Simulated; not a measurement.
**Is this YAl2N3 stable against decomposition?**

All numbers below come from an electronic-structure code, DFT PBE, scalar-relativistic, plane waves, PAW. Settings: cutoff 420 eV, Γ-centred meshes spaced at most about 0.3 Å⁻¹ (2π included), Gaussian smearing. No spin polarisation.

The zero of energy is the elements' standard structures at the same level (N₂ as a molecule); no fitted shifts are applied.

Temperature and zero-point effects are left out.

The competitors are the elements and 8 reference phases of this chemical system (from databases or known types: AlN, Y2Al, Y3Al2, YAl, YAl2, YAl2N3, YAl3, YN), relaxed at the same level; other known phases may be missing.

The candidate was reached from: Y and Al ordered on rock salt sites.

```cif
data_structure
_symmetry_space_group_name_H-M 'I4/mmm'
_symmetry_Int_Tables_number 139
_cell_length_a 3.2267
_cell_length_b 3.2267
_cell_length_c 12.7693
_cell_angle_alpha 90.000
_cell_angle_beta 90.000
_cell_angle_gamma 90.000
_cell_volume 132.95
loop_
_atom_site_label
_atom_site_type_symbol
_atom_site_symmetry_multiplicity
_atom_site_Wyckoff_symbol
_atom_site_fract_x
_atom_site_fract_y
_atom_site_fract_z
_atom_site_occupancy
Y1 Y 2 b 0.50000 0.50000 0.00000 1
Al1 Al 4 e 0.50000 0.50000 0.32772 1
N1 N 4 e 0.50000 0.50000 0.17863 1
N2 N 2 a 0.00000 0.00000 0.00000 1
```

**Question.** Is it stable, and against what?

**Answer.** Not stable. Its formation energy is -1.028 eV/atom. The lowest competing mixture at this composition is this:

| phase | space group | source | share of atoms | ΔE_f (eV/atom) |
| --- | --- | --- | --- | --- |
| AlN | P6_3mc (No. 186) | COD | 0.6667 | -1.368 |
| YN | Fm-3m (No. 225) | textbook type | 0.3333 | -1.699 |

The mixture lies at -1.478 eV/atom, and the candidate lies 0.45 eV/atom above it. The candidate matches no cell in the subsets of the Crystallography Open Database and the Materials Project at hand. A phase this far over the hull is unlikely to be made.
